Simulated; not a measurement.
A run. Input:

Input:
```yaml
crystal:
  lattice:
    - [0.0, 2.0231675015, 2.0231675015]
    - [2.0231675015, 0.0, 2.0231675015]
    - [2.0231675015, 2.0231675015, 0.0]
  atoms:
    - { symbol: Au, position: [0.0, 0.0, 0.0] }
kpoints:
  mp_grid: { grid: [17, 17, 17] }
  band_path:
    path:
      - [[0.0, 0.0, 0.0], [0.5, 0.0, 0.5], [0.625, 0.25, 0.625]]  # Γ-X-U
      - [[0.375, 0.375, 0.75], [0.0, 0.0, 0.0], [0.5, 0.5, 0.5], [0.5, 0.25, 0.75], [0.5, 0.0, 0.5]]  # K-Γ-L-W-X
    npoints: 18
basis: { xc_grid: 2 }
hamiltonian:
  xc: lda
  pseudopotentials: { paw: { folder: ./paw }, kind: paw }
scf:
  n_extra_bands: 8
  convergence: { dr2_threshold: 0.0000000001 }
  occupations: { method: gaussian, width: 0.1 }
checkpoint: { write: metal.run }
output:
  forces: true
  stress: true
  eigenvalues: true
  cutoff_correction: 700 eV
  dos:
    e_range: [-15.0, 12.0]
    de: 0.05
    nscf_kmesh: { grid: [26, 26, 26] }
    projected: { site_lists: { cell: [Au] } }
```

Output (shortened):

```
Pseudopotential: Au, paw, valence charge 19
Functional definition: SPW92
Crystal: 1 atoms, lattice volume = 16.562 Å³
Basis set: ecut = 420 eV, 331 PW (Γ), exchange–correlation on 40×40×40 points (8 copies of the dense FFT grid, shifted against one another)
Bands: 18, of which v1, the nominal top of the filled ones, is band 10 counted from 1 (9 counted from 0)
Symmetry: 48 space group operations
Space group: Fm-3m (ITA 225), of the structure as read, at distance tolerance 2.5e-5 Å
k-points: 165 of 4913
SCF iter   1: F=—  HF=-12866.743016 eV  |F-HF|=—  |Δ(HF+E_count)|=         —  Δρ=7.80e-2  dr2=1.08e0  ethr=3.10e-3  ⟨swp⟩=4.7  Hψ=13766  notcnv=0  defer=45
preconditioner: auto → none
SCF iter   2: F=—  HF=-12866.417561 eV  |F-HF|=—  |Δ(HF+E_count)|=   3.25e-1  Δρ=2.61e-2  dr2=6.04e-2  ethr=3.10e-3  ⟨swp⟩=2.5  Hψ=5935  notcnv=0  defer=608
SCF iter   3: F=—  HF=-12866.390972 eV  |F-HF|=—  |Δ(HF+E_count)|=   2.66e-2  Δρ=8.62e-3  dr2=5.28e-3  ethr=3.18e-4  ⟨swp⟩=2.8  Hψ=5167  notcnv=0  defer=610
SCF iter   4: F=—  HF=-12866.388109 eV  |F-HF|=—  |Δ(HF+E_count)|=   2.86e-3  Δρ=6.90e-4  dr2=3.53e-5  ethr=2.78e-5  ⟨swp⟩=2.3  Hψ=3908  notcnv=0  defer=610
SCF iter   5: F=—  HF=-12866.388085 eV  |F-HF|=—  |Δ(HF+E_count)|=   2.38e-5  Δρ=3.36e-5  dr2=6.64e-8  ethr=1.86e-7  ⟨swp⟩=2.0  Hψ=3462  notcnv=0  defer=610
SCF iter   6: F=—  HF=-12866.388090 eV  |F-HF|=—  |Δ(HF+E_count)|=   4.44e-6  Δρ=5.19e-6  dr2=2.26e-9  ethr=3.49e-10  ⟨swp⟩=2.6  Hψ=3894  notcnv=0  defer=610
SCF iter   7: F=-12866.388090 eV  HF=-12866.388090 eV  |F-HF|=5.46e-12  |Δ(HF+E_count)|=  1.47e-10  Δρ=2.96e-7  dr2=2.95e-12  ethr=1.00e-12  ⟨swp⟩=9.1  Hψ=13152  notcnv=0
SCF 1 converged in 7 iterations: F = -12866.388090 eV  dr2 = 2.95e-12
NSCF: frozen V_eff on 110 k-points
NSCF: frozen V_eff on 511 k-points
SCF converged after 7 iterations
Free energy (F): -12866.388090 eV
Harris-Foulkes:  -12866.388090 eV  (|F-HF|=5.46e-12)
Internal energy: -12866.386213 eV  (E = F + TS)
E sigma→0 (E₀):  -12866.387152 eV
Entropy (-TS):   -0.001876 eV (-1.876 meV/atom)
Estimated correction to a cutoff of 700 eV: -0.001163 eV
Fermi energy:    21.110792 eV
--- Per-component energies (eV) ---
  E_band       = -203.176512
  E_kinetic    = 578.699561
  E_local      = -1663.448117  (includes V_loc(G=0)·N_el)
  E_nonlocal   = 105.339655
  E_hartree    = 719.871436
  E_xc         = -214.504430
  E_vxc        = -261.767355  (∫ρ·V_xc dr)
  E_paw        = -9447.813381  (= ΣΔE_a)
  E_vpaw       = -401.744653  (= ΣTr[D̂ρ^β])
  E_aug_tail   = 0.001559  (compensation charges beyond the density's cutoff)
  E_ewald      = -2945.055242
  E_core_change = 0.522746  (= ΣΔE_core)
  E_smearing   = -0.001876  (= −TS)
  E_closure    =  0.000000  (closes the sum)
  Σ components = -12866.388090   (vs F -12866.388090, Δ=0.00e0)
  [band-id]    e_kinetic+e_local+e_nonlocal+2·e_hartree+e_vxc+e_vpaw+e_augmentation_tail = -203.176480   (vs E_band -203.176512, Δ=3.24e-5)
--- Forces (eV/Å), atoms counted from 1 ---
  atom   1  Au     0.00000000     0.00000000     0.00000000
  max |Σ_I F_I| component: 0.0 eV/Å
--- Stress (GPa, compression-positive) ---
       -0.000736       0.000000       0.000000
        0.000000      -0.000736       0.000000
        0.000000       0.000000      -0.000736
  P = ⅓ Tr σ = -0.0007 GPa (-0.007 kbar)
--- Band table (eV; the first three rows and the last of 165) ---
  k-point 0: bands = ["-84.8080", "-35.9274", "-35.9274", "-35.9274", "10.7192", "16.1343", "16.1343", "16.1343", "17.7539", "17.7539", "35.4303", "39.5208", "39.5208", "39.5208", "44.6270", "49.3134", "49.3134", "49.3134"]
  k-point 1: bands = ["-84.8075", "-35.9358", "-35.9287", "-35.9287", "10.8438", "16.0918", "16.1785", "16.1785", "17.7333", "17.7333", "35.5839", "38.7527", "39.6749", "39.6749", "45.3010", "47.8618", "48.5910", "48.5910"]
  k-point 2: bands = ["-84.8062", "-35.9599", "-35.9323", "-35.9323", "11.2062", "15.9862", "16.2916", "16.2916", "17.6937", "17.6937", "35.9322", "37.1827", "40.1103", "40.1103", "44.8556", "47.1189", "47.1189", "48.0070"]
  k-point 164: bands = ["-84.7899", "-36.0995", "-36.0846", "-36.0214", "14.7958", "15.4486", "15.7927", "17.6076", "19.3213", "25.3420", "27.2288", "27.7801", "30.8181", "43.3907", "43.5171", "45.9802", "49.0612", "52.5399"]
```

Cost: very roughly 11 core-seconds on shared cores.

The cell was relaxed with LDA under the symmetry of its start. Spin–orbit coupling is left out wherever it is not named.

Potentials: the earlier of the program's two PAW sets. The files were generated under PBE; for other functionals the program regenerates the frozen cores, and for LDA and PBEsol the local potential too.

The program is a plane-wave DFT code.
